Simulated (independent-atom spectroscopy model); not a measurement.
## ErPt: ion backscattering

Material: ErPt, density 14.186 g/cm³ (from a DFT-relaxed cell). Calculated for a thin film: kinematic factor at the mean atomic weight, Rutherford cross section in the laboratory frame with L'Ecuyer screening, area = atoms × cross section. Energy loss, isotope splitting and nuclear resonances are left out, resolution is ideal, and atoms about as light as the ion give no peak.

Conditions: 0.3 MeV ¹H ions, scattering angle 170°.

```
energy (keV)  assignment  relative intensity  kinematic factor  cross section (b/sr)
       292.9          Er                76.7            0.9764                  64.5
       293.9          Pt               100.0            0.9797                  84.1
```

**Question.** How do the shares of the listed intensity compare with the atomic fractions?

**Answer.** Pt: 56.6 % of the intensity, 50.0 % of the atoms; Er: 43.4 % of the intensity, 50.0 % of the atoms. The Rutherford cross section grows roughly as Z².
